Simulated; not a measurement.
Sn in space group Im-3m (No. 229; Sn on 12d), a = b = c = 8.1007 Å, α = β = γ = 90.00°; the cell used has 6 atoms.

A property workflow with DFT-r²SCAN with PAW potentials, all on one shared machine, so costs are rough. They are CPU times relative to one bare SCF run on the 7×7×7 mesh, and much of their spread comes from the meshes listed.

| step | k-mesh, cutoff | relative cost |
|---|---|---|
| first relaxation (looser thresholds) | 7×7×7, 500 eV | ? |
| final relaxation | 5×5×5, 500 eV | ? |
| SCF, bands and DOS | 7×7×7, 500 eV | 5 |
| SCF and bands with spin–orbit coupling | 5×5×5, 500 eV | 20 |
| HSE06 SCF and levels | 3×3×3, 420 eV | ? |
| Bader charges | 7×7×7, 500 eV | 2 |
| six volumes for the equation of state | 7×7×7, 500 eV | 6 |

Task: Estimate the withheld costs.

Result: 
- first relaxation (looser thresholds), relative cost: 6
- final relaxation, relative cost: 3
- HSE06 SCF and levels, relative cost: 9

What the dearer levels buy for the gap: nothing here. r²SCAN, r²SCAN with spin–orbit coupling and HSE06 all give 0.00 eV, a metal, on the meshes listed above.

The start of the workflow was typed in or built on a structure type; the Crystallography Open Database copy checked does not list it. It is not the phase usual at ambient conditions (space group No. 141). The cell was relaxed with r²SCAN under the symmetry of its start; whether a distortion lowers the energy is not shown. Spin–orbit coupling is left out wherever it is not named.

Potentials: the later of the program's two PAW sets.
